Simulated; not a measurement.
**Convex hull of K–Zn**

All numbers below come from an electronic-structure code, DFT PBE, scalar-relativistic, plane waves, PAW. All cells share a 420 eV cutoff and Γ-centred k meshes spaced at most about 0.3 Å⁻¹ (about 0.25 or finer for metals, 2π included). No spin polarisation.

Energies over the elements count from the elements' standard structures at the same level, with no fitted energy shifts.

All energies are static (0 K, no zero-point motion).

Database cells and invented structures were relaxed alike (other known phases may be missing); the table has the lowest at each composition. The Crystallography Open Database lists cells of KZn13 in space groups or compositions that no row was matched to. With those missing, distances from the hull are lower bounds, and a phase on this hull needn't be on the true one. Materials Project cells can be hypothetical. The lowest database cells of K (-0.001) and Zn (-0.004) lie slightly below the reference, and the hull starts from those values.

```tsv
phase	lowest structure	reached from	V (Å³/atom)	ΔE_f (eV/atom)	above hull (eV/atom, at least)	gap on mesh (eV)
K3Zn	R-3c (No. 167)	AlF3 type (R-3c)	59.8	0.128	0.149	0.00
K2Zn	I4/mmm (No. 139)	CaC2 type (I4/mmm)	47.7	0.132	0.160	0.00
K2Zn3	P-3m1 (No. 164)	close-packed layers stacked ABCAB	35.8	0.234	0.283	0.00
KZn2	R-3m (No. 166)	cadmium chloride type (R-3m)	32.4	0.194	0.248	0.00
KZn3	Pm-3m (No. 221)	Cu3Au (L1_2) type (Pm-3m)	25.4	0.304	0.366	0.00
KZn13	Fm-3c (No. 226)	a Materials Project cell	16.8	-0.075	0.000	0.00
```

On the hull of the phases computed: KZn13.

K3Zn in this cell would release 149 meV/atom by parting into 73.1 % K + 26.9 % KZn13 (shares of atoms). K2Zn in this cell would release 160 meV/atom by parting into 64.1 % K + 35.9 % KZn13 (shares of atoms). KZn2 in this cell would release 248 meV/atom by parting into 28.2 % K + 71.8 % KZn13 (shares of atoms). Some structure types and database cells were kept out of the candidates from the start, so a known form may be missing.
